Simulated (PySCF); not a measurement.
## F3Sc (SMILES [F][Sc]([F])[F]): properties at several levels of theory

```tsv
quantity	value	level	conditions
dipole moment	0.00 D	HF/def2-TZVPD, PySCF	[1]
dipole moment	0.00 D	PBE/def2-TZVPD, PySCF	[1]
dipole moment	0.00 D	r2SCAN/def2-TZVPD, PySCF	[2]
highest occupied level	-16.50 eV	HF/def2-TZVPD, PySCF	[1]
highest occupied level	-9.24 eV	PBE/def2-TZVPD, PySCF	[1]
highest occupied level	-9.69 eV	r2SCAN/def2-TZVPD, PySCF	[2]
mean static polarisability	21.7 bohr³	HF/def2-TZVPD, PySCF	[1]
mean static polarisability	30.7 bohr³	PBE/def2-TZVPD, PySCF	[1]
mean static polarisability	28.9 bohr³	r2SCAN/def2-TZVPD, PySCF	[2]
orbital gap	16.61 eV	HF/def2-TZVPD, PySCF	[1]
orbital gap	5.77 eV	PBE/def2-TZVPD, PySCF	[1]
orbital gap	6.60 eV	r2SCAN/def2-TZVPD, PySCF	[2]
```

[1] gas phase, geometry B3LYP-D3(BJ)/def2-SVP. [2] gas phase, geometry r2SCAN-D4/def2-SVP.

Each value carries the errors of the level beside it; levels differ from row to row.
